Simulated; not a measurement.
Input:

Input:
```yaml
crystal:
  lattice:
    - [2.6578107003, 0.0, 0.0]
    - [-1.3289053502, 2.3017315849, 0.0]
    - [0.0, 0.0, 8.6600735865]
  atoms:
    - { symbol: Rh, position: [0.0, 0.0, 0.0] }
    - { symbol: Rh, position: [0.0, 0.0, 0.5] }
    - { symbol: Rh, position: [0.3333333333, 0.6666666667, 0.25] }
    - { symbol: Rh, position: [0.6666666667, 0.3333333333, 0.75] }
kpoints:
  mp_grid: { grid: [18, 18, 5] }
  band_path:
    path:
      - [[0.0, 0.0, 0.0], [0.5, 0.0, 0.0], [0.3333333333, 0.3333333333, 0.0], [0.0, 0.0, 0.0], [0.0, 0.0, 0.5], [0.5, 0.0, 0.5], [0.3333333333, 0.3333333333, 0.5], [0.0, 0.0, 0.5]]  # Γ-M-K-Γ-A-L-H-A
      - [[0.5, 0.0, 0.5], [0.5, 0.0, 0.0]]  # L-M
      - [[0.3333333333, 0.3333333333, 0.5], [0.3333333333, 0.3333333333, 0.0]]  # H-K
    npoints: 12
basis: { xc_grid: 2 }
hamiltonian:
  xc: lda
  pseudopotentials: { kind: paw }
scf:
  n_extra_bands: 8
  convergence: { dr2_threshold: 0.0000000001 }
  occupations: { method: gaussian, width: 0.1 }
checkpoint: { write: metal.run }
output:
  forces: true
  stress: true
  eigenvalues: true
  cutoff_correction: 700 eV
  dos:
    e_range: [-15.0, 12.0]
    de: 0.05
    nscf_kmesh: { grid: [27, 27, 7] }
    projected: { site_lists: { cell: [Rh] } }
```

Output (shortened):

```
Pseudopotential: Rh, paw, valence charge 17
Functional definition: SPW92
Crystal: 4 atoms, lattice volume = 52.979 Å³
Basis set: ecut = 420 eV, 1067 PW (Γ), exchange–correlation on 36×36×120 points (8 copies of the dense FFT grid, shifted against one another)
Bands: 42, of which v1, the nominal top of the filled ones, is band 34 counted from 1 (33 counted from 0)
Symmetry: 24 space group operations
Space group: P63/mmc (ITA 194), of the structure as read, at distance tolerance 3.8e-5 Å
k-points: 111 of 1620
SCF iter   1: F=—  HF=-25114.536101 eV  |F-HF|=—  |Δ(HF+E_count)|=         —  Δρ=1.23e-2  dr2=4.34e-2  ethr=1.77e-3  ⟨swp⟩=5.9  Hψ=16317  notcnv=0  defer=20
preconditioner: auto → Kerker (q_TF=auto, 2.844 Å⁻¹)
SCF iter   2: F=—  HF=-25114.529258 eV  |F-HF|=—  |Δ(HF+E_count)|=   6.84e-3  Δρ=6.24e-3  dr2=9.29e-3  ethr=6.38e-5  ⟨swp⟩=2.5  Hψ=7363  notcnv=0  defer=28
SCF iter   3: F=—  HF=-25114.526132 eV  |F-HF|=—  |Δ(HF+E_count)|=   3.13e-3  Δρ=8.55e-4  dr2=9.66e-5  ethr=1.37e-5  ⟨swp⟩=2.0  Hψ=6400  notcnv=0  defer=28
SCF iter   4: F=—  HF=-25114.526128 eV  |F-HF|=—  |Δ(HF+E_count)|=   3.91e-6  Δρ=1.10e-4  dr2=2.56e-6  ethr=1.42e-7  ⟨swp⟩=2.3  Hψ=7885  notcnv=0  defer=28
SCF iter   5: F=—  HF=-25114.526130 eV  |F-HF|=—  |Δ(HF+E_count)|=   2.70e-6  Δρ=2.16e-5  dr2=7.71e-8  ethr=3.77e-9  ⟨swp⟩=2.8  Hψ=7196  notcnv=0  defer=28
SCF iter   6: F=—  HF=-25114.526130 eV  |F-HF|=—  |Δ(HF+E_count)|=   1.14e-8  Δρ=3.05e-6  dr2=3.46e-9  ethr=1.13e-10  ⟨swp⟩=2.2  Hψ=8355  notcnv=0  defer=28
SCF iter   7: F=—  HF=-25114.526130 eV  |F-HF|=—  |Δ(HF+E_count)|=  1.13e-10  Δρ=8.36e-7  dr2=3.68e-10  ethr=5.09e-12  ⟨swp⟩=2.0  Hψ=6292  notcnv=0  defer=28
SCF iter   8: F=-25114.526130 eV  HF=-25114.526130 eV  |F-HF|=3.64e-12  |Δ(HF+E_count)|=  9.09e-11  Δρ=2.26e-7  dr2=1.51e-11  ethr=1.00e-12  ⟨swp⟩=7.1  Hψ=16404  notcnv=0
SCF 1 converged in 8 iterations: F = -25114.526130 eV  dr2 = 1.51e-11
NSCF: frozen V_eff on 111 k-points
NSCF: frozen V_eff on 300 k-points
SCF converged after 8 iterations
Free energy (F): -25114.526130 eV
Harris-Foulkes:  -25114.526130 eV  (|F-HF|=3.64e-12)
Internal energy: -25114.500857 eV  (E = F + TS)
E sigma→0 (E₀):  -25114.513494 eV
Entropy (-TS):   -0.025274 eV (-6.318 meV/atom)
Estimated correction to a cutoff of 700 eV: -0.006982 eV
Fermi energy:    23.201310 eV
--- Per-component energies (eV) ---
  E_band       = -295.404592
  E_kinetic    = 2298.989630
  E_local      = -6089.754993  (includes V_loc(G=0)·N_el)
  E_nonlocal   = 1440.896818
  E_hartree    = 2133.156090
  E_xc         = -884.834056
  E_vxc        = -1115.748052  (∫ρ·V_xc dr)
  E_paw        = -13855.377883  (= ΣΔE_a)
  E_vpaw       = -1096.103243  (= ΣTr[D̂ρ^β])
  E_aug_tail   = 0.002916  (compensation charges beyond the density's cutoff)
  E_ewald      = -10160.069309
  E_core_change = 2.489929  (= ΣΔE_core)
  E_smearing   = -0.025274  (= −TS)
  E_closure    =  0.000000  (closes the sum)
  Σ components = -25114.526130   (vs F -25114.526130, Δ=0.00e0)
  [band-id]    e_kinetic+e_local+e_nonlocal+2·e_hartree+e_vxc+e_vpaw+e_augmentation_tail = -295.404743   (vs E_band -295.404592, Δ=-1.51e-4)
--- Forces (eV/Å), atoms counted from 1 ---
  atom   1  Rh     0.00000000     0.00000000     0.00000000
  atom   2  Rh     0.00000000     0.00000000     0.00000000
  atom   3  Rh     0.00000000     0.00000000     0.00000000
  atom   4  Rh     0.00000000     0.00000000     0.00000000
  max |Σ_I F_I| component: 2.78e-17 eV/Å
--- Stress (GPa, compression-positive) ---
       -0.008615       0.000000       0.000000
        0.000000      -0.008615       0.000000
        0.000000       0.000000      -0.005239
  P = ⅓ Tr σ = -0.0075 GPa (-0.075 kbar)
--- Band table (eV; the first three rows and the last of 111) ---
  k-point 0: bands = ["-55.6815", "-55.6237", "-55.6031", "-55.5447", "-24.0072", "-23.5962", "-23.5872", "-23.2738", "-23.2738", "-23.2273", "-23.2273", "-23.2008", "-23.2008", "-23.1603", "-23.1538", "-23.1538", "14.8287", "16.6581", "16.6663", "16.6816", …
  k-point 1: bands = ["-55.6783", "-55.6367", "-55.5901", "-55.5480", "-23.9872", "-23.7218", "-23.4601", "-23.2710", "-23.2710", "-23.2365", "-23.2365", "-23.1916", "-23.1916", "-23.1818", "-23.1566", "-23.1566", "14.9342", "16.2363", "16.6942", "16.8589", …
  k-point 2: bands = ["-55.6689", "-55.6544", "-55.5722", "-55.5575", "-23.9290", "-23.8378", "-23.3401", "-23.2631", "-23.2631", "-23.2509", "-23.2509", "-23.2440", "-23.1771", "-23.1771", "-23.1647", "-23.1647", "15.2395", "15.7041", "16.7674", "16.8492", …
  k-point 110: bands = ["-55.5243", "-55.5243", "-55.5038", "-55.5038", "-23.7992", "-23.7992", "-23.7966", "-23.7509", "-23.6661", "-23.6661", "-23.6187", "-23.6187", "-23.4073", "-23.3730", "-23.3730", "-23.3599", "17.6603", "17.6603", "18.2233", "18.3461", …
```

Cost: very roughly 60 core-seconds on shared cores.

Space group P6_3/mmc (dhcp (α-La type)). The workflow started from a Materials Project entry (that database holds measured and hypothetical structures alike); the Crystallography Open Database copy checked does not list it. It is not the phase usual at ambient conditions (space group No. 225). The cell was relaxed with LDA under the symmetry of its start; whether a distortion lowers the energy is not shown. The run is not spin-polarised. Spin–orbit coupling is left out wherever it is not named.

Potentials: the later of the program's two PAW sets.

The program is a plane-wave DFT code.
